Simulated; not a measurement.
Question: BeBr₂ in space group Ibam (No. 72; Br on 8j, Be on 4a) is relaxed with plane-wave PAW PBE. What lattice parameters of the conventional cell result?

Answer: a = 6.510 Å, b = 11.893 Å, c = 5.588 Å.

Question: Give the free coordinates with the occupied sites.

Answer: In one choice of origin and axes:

| atom | site | symmetry | x | y | z |
|---|---|---|---|---|---|
| Br | 8j | ..m | 0.1845 | 0.1010 | 0.0000 |
| Be | 4a | 222 | 0.0000 | 0.0000 | 0.2500 |

Question: Is it a metal or does it have a gap at this level?

Answer: A gap of 5.16 eV, indirect.

The workflow started from an entry of the Crystallography Open Database (COD). Its standing as an ambient phase is unchecked. The cell was relaxed with PBE under the symmetry of its start; its stability against distortions is not shown here. The volume lies over 15 % above that of the usual cell of this phase: another minimum, or an error of the functional. A crystal of weakly bound chains computed without a dispersion correction: the cell and the soft elastic constants depend strongly on that. Spin–orbit coupling is left out wherever it is not named.

Potentials: the later of the program's two PAW sets.
